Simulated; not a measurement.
A starting guess for Tb:

```
CELL_PARAMETERS angstrom
      0.00000     2.51828     2.51828
      2.51828     0.00000     2.51828
      2.51828     2.51828     0.00000
ATOMIC_POSITIONS crystal
  Tb 0.00000 0.00000 0.00000
```
Starting moments (μB, in the order of the atoms Tb): 6.0.

### Question
What pressure does r²SCAN (plane waves, PAW) find here?

### Answer
1.3 GPa.

### Question
Cell and atoms are relaxed under the start's symmetry. What changes?

### Answer
The volume grows by 4.3 % and the energy changes by -6 meV/atom; space group Fm-3m. Structure at the end of this first relaxation, on a coarse k-mesh:
```
CELL_PARAMETERS angstrom
      0.00000     2.55374     2.55374
      2.55374     0.00000     2.55374
      2.55374     2.55374     0.00000
ATOMIC_POSITIONS crystal
  Tb 0.00000 0.00000 0.00000
```

The cell is a constructed one: a structure type filled with these elements; the Crystallography Open Database copy checked does not list it. It is not the phase usual at ambient conditions (space group No. 194). The r²SCAN relaxation kept the symmetry of its start; its stability against distortions is not shown here. The runs shown start from the moments given; the last run of the workflow is ferromagnetic, chosen from 3 collinear starts compared on coarse meshes (ties went to the first, and starts can fall back to one state), not a proven ground state. The 4f shell is in the valence, and the state reached may lie above the lowest one. No Hubbard U is applied. Scalar-relativistic: spin–orbit coupling is off unless named, which matters more the heavier the elements.

Potentials: the later of the program's two PAW sets.
